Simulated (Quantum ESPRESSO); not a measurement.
Field gradients of N$_{2}$ from the PAW reconstruction of the field gradient on a scalar-relativistic PBE ground state (a modified build of Quantum ESPRESSO, JTH datasets). The input of pw.x:

```
&CONTROL
  calculation = 'scf'
  prefix = 'x'
  pseudo_dir = './pseudo'
  outdir = './out'
  tprnfor = .true.
/
&SYSTEM
  ibrav = 0
  nat = 8
  ntyp = 1
  ecutwfc = 50
  ecutrho = 200
  occupations = 'fixed'
  nbnd = 24
/
&ELECTRONS
  conv_thr = 1e-11
/
ATOMIC_SPECIES
N 14.007 N.GGA_PBE-JTH.UPF
CELL_PARAMETERS angstrom
    5.560520000000     0.000000000000     0.000000000000
    0.000000000000     5.560520000000     0.000000000000
    0.000000000000     0.000000000000     5.560520000000
ATOMIC_POSITIONS crystal
N      0.057400000000     0.057400000000     0.057400000000
N      0.942600000000     0.942600000000     0.942600000000
N      0.442600000000     0.942600000000     0.557400000000
N      0.557400000000     0.057400000000     0.442600000000
N      0.557400000000     0.442600000000     0.942600000000
N      0.442600000000     0.557400000000     0.057400000000
N      0.942600000000     0.557400000000     0.442600000000
N      0.057400000000     0.442600000000     0.557400000000
K_POINTS automatic
4 4 4 0 0 0
```
The cell comes from the Materials Project (a computed structure). It is N2 in Pa-3; whether this form has been observed was not checked. Stability against distortions was not tested. Forces on the atoms reach 0.35 eV/Å at this level.

Vzz is the sum of three terms, each taken along its main axis: the smooth valence density, the ions (nucleus and frozen core) with the augmentation charges of all other spheres, and the all-electron minus smooth density in the atom's own sphere. The split hangs on the datasets.  Cores are frozen. Against all-electron runs on small test molecules, this scheme's |Vzz| missed by under 1 % on N.

```
site                           smooth valence density  ions and other spheres  own sphere  Vzz (a.u.)
-----------------------------  ----------------------  ----------------------  ----------  ----------
N (atoms 1, 2, 3, 4, 5, 6, …)                  -1.487                   1.050         [?]         [?]
```

Question: Complete the blanks.

Answer: 
- N (atoms 1, 2, 3, 4, 5, 6, …), own sphere: -0.758
- N (atoms 1, 2, 3, 4, 5, 6, …), Vzz (a.u.): -1.194
